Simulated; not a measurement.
Computed properties of NbCuN2

NbCuN$_{2}$:
```yaml
crystal:
  lattice:
    - [1.56068, 0.90106, 5.76670]
    - [-1.56068, 0.90106, 5.76670]
    - [0.00000, -1.80212, 5.76670]
  atoms:
    - { symbol: Nb, position: [0.50000, 0.50000, 0.50000] }
    - { symbol: Cu, position: [0.00000, 0.00000, 0.00000] }
    - { symbol: N, position: [0.10530, 0.10530, 0.10530] }
    - { symbol: N, position: [0.89470, 0.89470, 0.89470] }
```

Space group R-3m (No. 166); conventional cell a = 3.1214 Å, b = 3.1214 Å, c = 17.3001 Å, α = 90.00°, β = 90.00°, γ = 120.00°.

Method: PBEsol in a plane-wave PAW code. Structure relaxed to zero pressure with the same functional. Other levels are named where they apply.

Cell and energy:

| Item | Result |
|---|---|
| Volume per atom | 12.16 Å³ |
| Density | 6.30 g/cm³ |
| Formation energy from the elements (no fitted shifts) | -0.50 eV/atom |

Electronic structure:

| Quantity | Value |
|---|---|
| Band gap | 0.14 eV (indirect) |
| Valence-band maximum | at T |
| Conduction-band minimum | at L (3 equivalent valleys) |
| Smallest direct gap on the standard path | 0.59 eV |
| Electron effective mass | 0.12, 0.29, 1.0 mₑ (principal values) |
| Electron effective mass with spin–orbit coupling | 0.12, 0.29, 1.0 mₑ (principal values) |
| Hole effective mass with spin–orbit coupling | 0.17, 0.17, 0.54 mₑ (principal values) |
| HSE06 gap on the PBEsol cell | 1.11 eV |
| Gap with spin–orbit coupling | 0.10 eV |

Magnetism:

| Item | Value |
|---|---|
| Magnetic order | non-magnetic (starting moments vanished) |

Mechanics:

| Item | Value |
|---|---|
| Bulk modulus (Birch–Murnaghan fit) | 209 GPa |
| Pressure derivative B′ | 4.1 |
| Elastic constants (relaxed ions, GPa) | C11 = 361, C12 = 94.6, C13 = 134, C14 = 0.6, C33 = 512, C44 = 11.8 |
| Mechanical stability | stable (all eigenvalues of C positive) |

Dielectric response:

| Quantity | Value |
|---|---|
| Electronic dielectric constant ε∞ (DFPT) | 22.0 (xx = yy), 17.3 (zz) |
| Static dielectric constant ε0 (ions relaxed, cell fixed) | 250 (xx = yy), 25.2 (zz) |
| Born charges (a third of the trace) | Nb +8.09, Cu +0.24, N -4.16 e |

Phonons:

| Property | Result |
|---|---|
| Highest zone-centre frequency (without LO–TO term) | 774 cm⁻¹ |
| Zone-centre stability | no imaginary mode at Γ |

The start of the workflow was typed in or built on a structure type; neither database checked (COD, Materials Project) lists it. Whether it is the stable phase at ambient conditions was not checked. The PBEsol relaxation kept the symmetry of its start. The workflow began spin-polarised and lost its moments. The references are the lowest solids computed at this level, not always the standard phases (solids in place of the gases). Scalar-relativistic: spin–orbit coupling is off unless named, which matters more the heavier the elements.

Potentials: the earlier of the program's two PAW sets. The files were generated under PBE; for other functionals the program regenerates the frozen cores, and for LDA and PBEsol the local potential too.
